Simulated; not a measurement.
# CdI2-type CmSe2

The computed numbers are results of PBE, scalar-relativistic (collinear spin) in a plane-wave PAW code at 420 eV, 10×10×6 k-mesh, Gaussian smearing of 0.05 eV. The datasets are the program's generated set soft_2.

```
Cm Se
1.0
     4.23584    0.00000    0.00000
    -2.11792    3.66834    0.00000
     0.00000    0.00000    6.35027
Cm Se
1 2
Direct
  0.00000 0.00000 0.00000
  0.33333 0.66667 0.23254
  0.66667 0.33333 0.76746
```

The start was a prototype's sites filled with these elements. The Crystallography Open Database lists the compound in space group P4/nmm, so this is a trial structure.

Magnetic state: ferromagnetic, site spin moments Cm 6.44; Se -0.28 μB.

Q: Which orbitals carry the states at the Fermi level, and how many states are there?

A: Within 0.1 eV of it: Se 4p 78 %, Cm 5f 14 % (shares among the projected shells). The density of states at the Fermi level is about 1.9 states/eV per cell, averaged over 0.3 eV.

Density of states (tetrahedra, averaged over 0.5 eV; states/eV per cell of 3 atoms; energy in eV from the Fermi level; projections on Löwdin-orthogonalised atomic orbitals, summed over sites):

```tsv
E	total	Se 4p	Cm 5f up	Cm 5f down	Cm 6d up	Cm 6d down
-3.10	2.3	1.4	0.2	0.0	0.2	0.1
-2.60	2.7	1.4	0.7	0.0	0.1	0.1
-2.10	15.0	3.3	10.7	0.0	0.5	0.3
-1.60	5.6	3.1	1.3	0.0	0.5	0.5
-1.10	5.0	3.7	0.3	0.2	0.3	0.3
-0.60	4.0	3.0	0.2	0.3	0.2	0.1
-0.10	1.8	1.4	0.3	0.0	0.1	0.0
0.40	1.3	1.0	0.2	0.0	0.0	0.0
0.90	0.3	0.2	0.0	0.0	0.0	0.0
1.40	0.0	0.0	0.0	0.0	0.0	0.0
1.90	11.8	0.2	0.0	11.3	0.0	0.2
2.40	2.2	0.3	0.0	1.8	0.0	0.1
2.90	0.9	0.1	0.0	0.0	0.7	0.0
3.40	1.7	0.2	0.0	0.0	1.0	0.3
3.90	1.6	0.2	0.0	0.0	0.4	0.7
4.40	2.4	0.3	0.0	0.0	1.1	0.7
4.90	2.5	0.3	0.0	0.0	1.4	0.5
5.40	2.2	0.3	0.0	0.0	0.3	1.1
5.90	2.7	0.3	0.0	0.0	0.3	1.4
```

Without a U the 5f levels of Cm lie too near the Fermi level, so their share of the states there, and what hangs on it, is overstated. These numbers lack spin–orbit coupling. Site moments are of spin, integrated over atomic spheres. The structure is built of weakly bound layers, and this functional has no dispersion term, so their spacing and all that hangs on it (volume, the soft elastic constants, low modes, dielectric constants) are poorly given.

A run of the calculation behind this (3 atoms in its input, 2 SCF iterations) took 91 s of wall time on 2 threads of Arm Neoverse V1, with a peak memory of 1.3 GiB. Command: `dft run input.yaml --threads 2 --pin off --max-ram 3072MiB --backend cpu --events-out ev --progress --plain --runs-dir out`. The host was shared, and the program was a development build.
